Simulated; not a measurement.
Nb2OSTe:
```
Nb2OSTe
1.0
    4.08969     0.00000     0.00000
    0.00000     4.08969     0.00000
    0.00000     0.00000    34.00000
O Nb Te S
1 2 1 1
Direct
  0.00000   0.00000   0.47768
  0.50000   0.00000   0.49381
  0.00000   0.50000   0.49381
  0.50000   0.50000   0.55340
  0.50000   0.50000   0.44660
```
The layer is periodic in x and y and isolated along z.

Relaxed with PBE. Special points in fractions of this cell's reciprocal vectors: M (0.500, 0.500, 0.000); Γ (0.000, 0.000, 0.000); X (0.000, 0.500, 0.000).

**Question.** List the band energies nearest the Fermi level at these points for the unnamed program at the PBE level (PAW).

**Answer.** In eV from the Fermi level; about four levels below and three above (degenerate sets whole), none deeper than 8.9 eV; points with the same levels are listed once.

| k | below | above |
|---|---|---|
| M | -3.12 -3.12 -1.31 -1.31 -0.50 | 1.39 1.89 3.01 3.01 |
| Γ | -2.26 -1.88 -1.88 -0.27 | 0.29 1.69 1.69 |
| X | -2.87 -2.40 -0.66 -0.12 | 0.17 0.65 0.99 |

Space group P4mm (V2Se2O-type). The layer was typed in or built on a layer type; whether it exists free-standing was not checked. Symmetry was held in the PBE relaxation; whether a distortion lowers the energy is not shown. The workflow began spin-polarised and lost its moments. Spin–orbit coupling is left out wherever it is not named.

Potentials: the later of the program's two PAW sets.
